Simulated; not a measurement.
# How the field gradients follow the size of the cell in SiMo3

Reference cell: a COD entry, whose atoms a relaxation with PBE at fixed cell left in place.

Space group Pm-3n (No. 223); a = 4.8930 Å.

```
site  Wyckoff  site symmetry       x       y       z
  Si       2a           m-3.  0.0000  0.0000  0.0000
  Mo       6c          -4m.2  0.2500  0.0000  0.5000
```

One atom of each set is listed.

All values are calculated (DFT, PBE, plane waves and PAW, scalar-relativistic, 420 eV cutoff, Γ-centred 10×10×10 k-points, Fermi–Dirac smearing 0.05 eV), not measured.

The cell is scaled uniformly, and the ions relax again at each size. Sites with gradients under 0.05 are left out.

```tsv
V/V₀	Mo V_zz (η)
0.94	6.46 (0.00)
0.96	5.54 (0.00)
0.98	4.69 (0.00)
1.00	3.91 (0.00)
1.02	?
1.04	2.49 (0.00)
1.06	1.86 (0.00)
```

(1) Fill in the row for V/V₀ = 1.02 (V_zz in 10²¹ V/m²).

The run finds no gap above 0.1 eV (a metal, or nearly one), so the gradients can move by 10 % or more with the k-mesh. Without spin–orbit coupling (the program notes it for Mo) the gradients can shift by some per cent, and by up to a factor of two, as the program warns.

Answers

(1) Mo: 3.17 (0.00). Worked for Mo: a power law through the other 6 rows, |V_zz| = 3.64 × (V/V₀)^-10.32, gives 2.97 at V/V₀ = 1.02, against 3.17 from the run (-6.4 %). Logarithmic slopes d ln|V_zz|/d ln V over the series: Mo -10.2. Point charges on a uniformly scaled lattice would give −1; charge that moves in the bonds makes the difference.

Run times: 7 timed runs behind this (inputs of 8 atoms) needed 14 to 17 s of wall time each (median 15 s), on one thread of Intel Xeon 6975P-C (Granite Rapids). Launch command: `dft run input.yaml --threads 1 --pin off --max-ram 3072MiB --backend cpu --events-out ev --progress --plain --runs-dir out`. The hosts were shared with other jobs. The program was a development build.
